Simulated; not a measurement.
Nb2N (anti-CdI2 type, P-3m1), the unnamed program at the PBEsol level (PAW), all energies at zero smearing, with the estimated change up to a 700 eV cutoff added, with one set of potentials and settings (totals compare only within such a set). Cell of 3 atoms (2 Nb, 1 N): -9372.209 eV.

```tsv
element	reference phase	E (eV/atom)
Nb	Im-3m, 1 atoms in the cell	-4495.4542
N	P2_13, 8 atoms in the cell	-378.4882
```

Formation energy per atom, worked out: (-9372.209 − 2×(-4495.4542) − 1×(-378.4882))/3 = -0.938 eV/atom (-90 kJ per mol of atoms), at 0 K, without zero-point energy or fitted corrections.

The workflow started from a Materials Project entry (that database holds measured and hypothetical structures alike); the Crystallography Open Database copy checked does not list it. Its standing as an ambient phase is unchecked. Symmetry was held in the PBEsol relaxation; whether a distortion lowers the energy is not shown. No spin polarisation was allowed. The references are the lowest solids computed at this level, not always the standard phases (solids in place of the gases).

Potentials: the later of the program's two PAW sets.
